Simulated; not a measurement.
Ga:
Space group P2₁/m (No. 11); a = 2.701 Å, b = 3.260 Å, c = 4.152 Å, α = 90.00°, β = 108.85°, γ = 90.00°

```csv
atom,site,symmetry,x,y,z
Ga,2e,m,0.8618,0.2500,0.2328
```

Relaxed at zero pressure with LDA in a plane-wave PAW code.

**Question.** The volume is raised by 9 % and shape and atoms relax at that volume. What pressure results, and how do the axes share the change?

**Answer.** -4.5 GPa; a 2.9 %, b 3.8 %, c 2.1 %; the energy rises by 24 meV/atom.

**Question.** Give the new structure.

**Answer.** 
Space group P2₁/m (No. 11); a = 2.7799 Å, b = 3.3847 Å, c = 4.2398 Å, α = 90.00°, β = 109.06°, γ = 90.00°

```
atom  site  symmetry       x       y       z
----  ----  --------  ------  ------  ------
Ga      2e         m  0.8729  0.2500  0.2320
```

The phase is kept; no other phase was compared at this pressure.

Space group P2_1/m. The workflow started from a Materials Project entry (that database holds measured and hypothetical structures alike); the Crystallography Open Database files this formula in space group No. 63, but the cells were not matched. It is not the phase usual at ambient conditions (space group No. 64). The cell lies within 0.08 Å of space group Cmcm, so the lower symmetry may be a remainder of the relaxation. The cell was relaxed with LDA under the symmetry of its start; its stability against distortions is not shown here. Axis ratios of metals converge slowly with the k-mesh, so a and c are less sure than the volume.

Potentials: the earlier of the program's two PAW sets. The files were generated under PBE; for other functionals the program regenerates the frozen cores, and for LDA and PBEsol the local potential too.
